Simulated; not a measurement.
**Structures of BeCuGe: which is lowest?**

Plane-wave DFT with scalar-relativistic PAW potentials, cutoff 420 eV, Γ-centred meshes chosen by cell and gap, Gaussian smearing with energies taken to zero width. Every cell was relaxed (cell and atoms) in a run of its own, within the symmetry of its start. Functional: PBE.

Relaxed structures (starts from databases or built by putting these elements on another compound's sites):
A. Amm2, 3 atoms in the computed cell, a = 2.594 Å, b = 3.799 Å, c = 8.496 Å; sites (symmetry × multiplicity) Be mm2 × 2, Cu mm2 × 2, Ge mm2 × 2; start: built
B. P-6m2, 3 atoms in the computed cell, a = 4.077 Å, c = 2.801 Å; sites (symmetry × multiplicity) Be -6m2 × 1, Cu -6m2 × 1, Ge -6m2 × 1; start: built

**Question.** Rank them by energy. Could pressure change the order?

**Answer.**
| structure | group | E − E(lowest) (meV/atom) | V (Å³/atom) | gap on mesh (eV) |
| --- | --- | --- | --- | --- |
| A | Amm2 | 0.0 | 13.95 | 0.00 |
| B | P-6m2 | 109 | 13.44 | 0.00 |

A is lowest, 109 meV/atom under B. B is denser by 0.51 Å³/atom, so pressure favours it: ΔE/ΔV, with ΔE in eV and 1 eV/Å³ = 160.2 GPa, gives about 34 GPa for equal enthalpy if both cells were rigid; at such pressures compression changes ΔV much, so this is a scale only. Other structures may lie lower than all of these, and vibrations aren't counted.

Of two timed runs behind this (PBE cell relaxation; inputs of 3 atoms), the shorter needed 71 s of wall time and the longer 3.8 min, on one thread (processor not recorded). The program was a development build.
